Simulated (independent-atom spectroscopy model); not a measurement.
X-ray reflectivity of TiO₂ / Si

Model calculation of the specular X-ray reflectivity by Parratt recursion with Névot-Croce roughness and Henke factors; no beam divergence or background; θ is the grazing angle of incidence, not 2θ. Photon energy 10000 eV; layers from the top.

```
layer  density (g/cm³)  thickness (nm)  roughness of its top (nm)
 TiO₂             4.12            46.7                       0.99
   Si             2.33       substrate                       0.26
```

```tsv
θ (°)	log₁₀ R
0.07	-0.01
0.09	-0.01
0.11	-0.02
0.13	-0.02
0.15	-0.03
0.17	-0.03
0.19	-0.04
0.21	-0.07
0.23	-0.16
0.25	-0.71
0.27	-1.06
0.29	-1.17
0.31	-1.32
0.33	-1.99
0.35	-1.52
0.37	-1.94
0.39	-2.36
0.41	-1.91
0.43	-2.26
0.45	-2.91
0.47	-2.29
0.49	-2.43
0.51	-3.36
0.53	-2.76
0.55	-2.61
0.57	-3.22
0.59	-3.46
0.61	-2.89
0.63	-3.10
0.65	-4.34
0.67	-3.36
0.69	-3.18
0.71	-3.75
0.73	-4.33
0.75	-3.46
0.77	-3.56
0.79	-4.74
0.81	-4.07
0.83	-3.67
0.85	-4.02
0.87	-6.14
0.89	-4.07
0.91	-3.94
0.93	-4.58
0.95	-4.96
0.97	-4.18
0.99	-4.26
1.01	-5.18
1.03	-4.74
1.05	-4.35
```

The reflectivity stays below one half from 0.25° on. Away from its ends the grid shows 11 minima deeper than 0.02 in log₁₀ R, and log₁₀ R is -4.4 at 1.05°. Above the critical angle this step would barely resolve the fastest fringes.
